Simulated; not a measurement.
Input and command of a plane-wave DFT calculation:

```yaml
crystal:
  lattice:
    - [4.546289008, 0.0, 0.0]
    - [-2.273144504, 3.9372017739, 0.0]
    - [0.0, 0.0, 4.7981362746]
  atoms:
    - { symbol: Hg, position: [0.0, 0.0, 0.5] }
    - { symbol: Hg, position: [0.3333333333, 0.6666666667, 0.0] }
    - { symbol: Hg, position: [0.6666666667, 0.3333333333, 0.0] }
    - { symbol: Pd, position: [0.0, 0.0, 0.0] }
basis:
  ecutwfc: 420
kpoints:
  mp_grid: { grid: [6, 6, 4] }
hamiltonian:
  xc: pbe
scf:
  occupations: { method: gaussian, width: 0.1 }
  lower_state_search: "off"
output:
  forces: true
  stress: true
  eigenvalues: true
relax:
  adjacent_minimum: "off"
  f_tol: 0.04
  max_steps: 70
  cell: { stress_tol: 0.4 }
```

```bash
dft run input.yaml --threads 1 --pin off --max-ram 2560MiB --backend cpu --events-out ev --progress --plain --runs-dir out
```

Processor: Intel(R) Xeon(R) Platinum 8259CL CPU @ 2.50GHz (Skylake/Cascade Lake), 1 thread, on a host shared with other jobs.

Problem. Estimate time, memory and problem size.

Solution. About 68 s on 1 thread of Intel(R) Xeon(R) Platinum 8259CL CPU @ 2.50GHz (Skylake/Cascade Lake), with other jobs on the host, peak memory 0.49 GiB. It solves 47 bands at 21 k points (the mesh reduced by the symmetry that the task leaves, which can be less than the crystal's) with about 2209 plane waves (on the last cell), in 48 SCF iterations over 8 ionic steps.
